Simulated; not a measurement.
Theory: DFT PBE, scalar-relativistic, plane waves, PAW. No spin polarisation.

A search for Ga6GeTe relaxed 29 candidates briefly (structure types from databases with the species swapped, cells proposed by chemical analogy and random cells on Wyckoff sites, of up to 8 atoms) and refined the best few, then tested the leader with random kicks.

Energies over the elements count from the elements' standard structures at the same level, with no fitted energy shifts.

Problem. What did the search find?

Solution. Space group P1 (No. 1), triclinic, a = 5.271 Å, b = 6.299 Å, c = 6.492 Å, α = 92.1°, β = 112.4°, γ = 114.7°. Around Ga on its first site lie 1 Ge at 2.63 Å, 3 Ga at 2.68–2.83 Å and 1 Te at 2.97 Å; around Ga on its second site lie 2 Ga at 2.59–2.63 Å, 1 Ga at 2.83 Å, 2 Ge at 2.94–2.95 Å, 1 Ga at 3.13 Å and 1 Te at 3.24 Å; Ga on its third site is surrounded by 1 Ga at 2.59 Å, 1 Ge at 2.69 Å, 1 Ga at 2.92 Å and 2 Te at 3.01–3.02 Å; Ge has 4 Ga at 2.63–2.70 Å and 4 Ga at 2.94–2.95 Å; Te has 6 Ga at 2.97–3.02 Å and 2 Ga at 3.23–3.24 Å; 3 more sites not described. It came from a cell proposed by chemical analogy (R-3), after a further fall when its atoms were moved at random. Its energy over the elements is +0.03 eV/atom, and it has no gap on the mesh. Its phonons weren't computed. 7 other screened cells within 0.15 eV/atom of the leader went unrefined. 1 candidate of the short list didn't finish refining.

```xyz
8
Lattice="5.2714 0.0000 0.0000 -2.6324 5.7222 0.0000 -2.4738 -1.4043 5.8359" Properties=species:S:1:pos:R:3 pbc="T T T"
Ga   -2.4339    1.2229    5.7398
Ga   -0.0494    5.1487    1.1849
Ga    0.1163    3.5839    3.2443
Ga    0.1113   -0.8359    4.6475
Ga    0.1068    0.7388    2.5889
Ga    2.6756    3.0933    0.1004
Ge    2.7395   -1.4039    5.8348
Te   -2.5259    2.1606    2.9212
```

It is the lowest found for this formula, but the separate elements lie lower; larger cells weren't tried. These runs have no spin–orbit coupling, which can matter for Te. The reference form of Te is held partly by dispersion forces, which this level lacks. The runs of the search kept here took about 250 CPU minutes on Arm Neoverse V2, a shared host. Some candidate types were left out of the draw beforehand, so a known form may be missing.
